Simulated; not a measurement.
The relaxed structure here is a generated cell of Ta: the first start was made by placing the elements on the sites of a structure type, and the end was not matched to a known phase here, so it may be hypothetical. Known forms of Ta include space group No. 229.

One stationary structure of Ta. The numbers are results of PBEsol (plane waves to 420 eV, PAW, scalar-relativistic), not measurements.

```cif
data_Ta2
_chemical_formula_sum 'Ta2'
_space_group_name_H-M_alt 'P 1'
_space_group_IT_number 1
_cell_length_a 3.94408
_cell_length_b 3.94408
_cell_length_c 3.94408
_cell_angle_alpha 97.143
_cell_angle_beta 97.143
_cell_angle_gamma 138.704
loop_
_space_group_symop_operation_xyz
  'x, y, z'
loop_
_atom_site_label
_atom_site_type_symbol
_atom_site_fract_x
_atom_site_fract_y
_atom_site_fract_z
_atom_site_occupancy
Ta1 Ta 0.75000 0.25000 0.50000 1
Ta2 Ta 0.00000 0.00000 0.00000 1
```

Q: Determine the symmetry and give the standard cell with its independent sites.

A: Space group I4₁/amd, origin choice 1 (No. 141); a = 5.219 Å, b = 5.219 Å, c = 2.782 Å, α = 90.00°, β = 90.00°, γ = 90.00°

```json
[
 {"atom": "Ta", "site": "4a", "symmetry": "-4m2", "x": "0.0000", "y": "0.0000", "z": "0.0000"}
]
```

This is the AFLOW prototype A_tI4_141_a (A5, as in Sn).

Q: Give the shortest distances between elements (the closest pairs, up to four, under 3.6 Å).

A: Ta–Ta 2.70 Å.

- Volume per atom = 18.94 Å³
- Density = 15.86 g/cm³
- Band gap = zero (metallic)
- Density of states at the Fermi level = about 1.1 states/eV/atom (0.05 eV Fermi–Dirac broadening, 19×19×19 k-mesh)

No spin polarisation in the result.

The run could not lower the symmetry of its start; a shaken copy of this end point relaxes with PBEsol to Im-3m (No. 229), 0.79 eV/atom lower.
